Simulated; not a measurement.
Coordination and ⁸⁷Rb quadrupole coupling in Rb₃Sc₂Br₉

Cell: a computed structure from the Materials Project (it need not be an observed phase), atoms as given.

Space group P6_3/mmc (No. 194); a = 7.5865, c = 19.2879 Å, γ = 120.00°.

```csv
site,Wyckoff,site symmetry,x,y,z
Rb1,4f,3m.,0.6667,0.3333,0.5685
Rb5,2b,-6m2,0.0000,0.0000,0.7500
Sc,4f,3m.,0.6667,0.3333,0.1559
Br11,12k,.m.,0.3340,0.1670,0.0873
Br23,6h,mm2,0.0147,0.5073,0.7500
```

One atom of each set is listed.

Level of theory: DFT, PBE, plane waves and PAW, scalar-relativistic, 420 eV cutoff, Γ-centred 4×4×2 k-points, Fermi–Dirac smearing 0.02 eV.

Q(⁸⁷Rb) = 133.5 mb.

**Question.** Order the Rb environments from the weakest to the strongest quadrupole coupling.
A. Rb1: 12 Br at 3.72–4.18 Å
B. Rb5: 12 Br at 3.79–3.83 Å

**Answer.** B (1.69 MHz, η = 0.00), A (3.55 MHz, η = 0.00).

An axis of threefold or higher order runs through Rb5 and Rb1, so V_zz lies along it and η is zero.

Without spin–orbit coupling (the program notes it for Rb) the gradients can shift by some per cent, and by up to a factor of two, as the program warns.

The run behind this (28 atoms in its input) took 2 min of wall time on 2 threads of Arm Neoverse N1, with a peak memory of 2.1 GiB. Command: `dft run input.yaml --threads 2 --pin off --max-ram 5120MiB --backend cpu --events-out ev --progress --plain --runs-dir out`. The host was shared, and the program was a development build.
